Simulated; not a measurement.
Ti: computed property card

Ti:
```cif
data_Ti2
_chemical_formula_sum 'Ti2'
_space_group_name_H-M_alt 'P 1'
_space_group_IT_number 1
_cell_length_a 4.26290
_cell_length_b 4.26290
_cell_length_c 4.26290
_cell_angle_alpha 60.000
_cell_angle_beta 60.000
_cell_angle_gamma 60.000
loop_
_space_group_symop_operation_xyz
  'x, y, z'
loop_
_atom_site_label
_atom_site_type_symbol
_atom_site_fract_x
_atom_site_fract_y
_atom_site_fract_z
_atom_site_occupancy
Ti1 Ti 0.00000 0.00000 0.00000 1
Ti2 Ti 0.25000 0.25000 0.25000 1
```
Starting moments (μB, in the order of the atoms Ti Ti): 2.2 2.2.

Space group Fd-3m (No. 227), diamond; conventional cell a = 6.029 Å, b = 6.029 Å, c = 6.029 Å, α = 90.00°, β = 90.00°, γ = 90.00°.

Method: PBE (plane waves, PAW). Geometry: relaxed at this level of theory. Other levels are named where they apply.

### Cell and energy

```yaml
volume_per_atom: 27.39 Å³
density: 2.90 g/cm³
```

### Electronic structure

```yaml
electronic_character: metallic (no gap)
Density of states at the Fermi level: 1.9 states/eV per atom (mean over ±0.08 eV)
```

### Magnetism

```yaml
magnetic_order: ferromagnetic
net_moment: 2.28 μB per atom
```

### Mechanics

```yaml
Bulk modulus (Birch–Murnaghan fit): 22.7 GPa
Pressure derivative B′: 3.1
```

The start of the workflow was typed in or built on a structure type; neither database checked (COD, Materials Project) lists it. It is not the phase usual at ambient conditions (space group No. 194). The PBE relaxation kept the symmetry of its start; its stability against distortions is not shown here. The final state is ferromagnetic, chosen from 4 collinear starts compared on coarse meshes (ties went to the first, and starts can fall back to one state), not a proven ground state.

Potentials: the later of the program's two PAW sets.
